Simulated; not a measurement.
# ⁴¹K NMR of the central transition in K3ZnPCO7

Cell: a Materials Project structure (computed, not necessarily an observed phase), taken as it stands.

Space group P2_1/m (No. 11); a = 5.6063, b = 7.0120, c = 9.6822 Å, β = 90.63°.

| site | Wyckoff | site symmetry | x | y | z |
| --- | --- | --- | --- | --- | --- |
| K1 | 2e | m | 0.2375 | 0.2500 | 0.9221 |
| K2 | 4f | 1 | 0.7414 | 0.0111 | 0.7279 |
| Zn | 2e | m | 0.2260 | 0.7500 | 0.6352 |
| P | 2e | m | 0.2814 | 0.2500 | 0.5741 |
| C | 2e | m | 0.2594 | 0.7500 | 0.9128 |
| O13 | 2e | m | 0.7362 | 0.2500 | 0.9532 |
| O14 | 2e | m | 0.0577 | 0.7500 | 0.8440 |
| O15 | 2e | m | 0.4564 | 0.7500 | 0.8421 |
| O16 | 4f | 1 | 0.2406 | 0.0701 | 0.6660 |
| O18 | 2e | m | 0.5473 | 0.2500 | 0.5244 |
| O19 | 2e | m | 0.8877 | 0.7500 | 0.5541 |

One atom of each set is listed.

Method: Kohn–Sham DFT, r2SCAN, plane waves and PAW, scalar-relativistic, 500 eV cutoff, Γ-centred 4×3×3 k-points, Fermi–Dirac smearing 0.02 eV.

⁴¹K has I = 3/2 and Q = 73.40 mb (Pyykkö 2018); at 18.8 T its Larmor frequency is ν₀ = 20.5 MHz. Only the quadrupole interaction is simulated: positions count from each site's isotropic chemical shift, and shift anisotropy, dipolar and J coupling are left out.

Q: What does the ⁴¹K spectrum (static powder) show for each site?

A: 

| site | first shell | C_Q (MHz) | η | P_Q (MHz) | δ_QIS (ppm) | breadth (kHz) |
| --- | --- | --- | --- | --- | --- | --- |
| K1 | 6 O at 2.78–2.84 Å | 6.67 | 0.37 | 6.83 | -2764 | 376 |
| K2 | 7 O at 2.62–2.90 Å | 2.66 | 0.83 | 2.95 | -516 | 78.9 |

δ_QIS = −(ν_Q²/30ν₀²)[I(I+1) − 3/4](1 + η²/3) × 10⁶ ppm with ν_Q = 3|C_Q|/[2I(2I−1)]; it falls as 1/B₀² in ppm, and the breadth as 1/B₀ in kHz.

With ν_Q/ν₀ up to 0.16, terms beyond second order are no longer negligible.

At this cell the principal stresses reach 5 GPa in size with r2SCAN, which can matter for small gradients. The largest force is 0.8 eV/Å, so the atoms aren't at the calculated equilibrium and relaxing them would move these values.

Hardware: 1 thread of Arm Neoverse V1 (aarch64; 8 cores open to the job, memory cap 2.5 GiB, no GPU), a shared host with a load of 0.4 a core. Wall time 2.7 min, CPU time 2.7 min, peak memory 1.6 GiB.
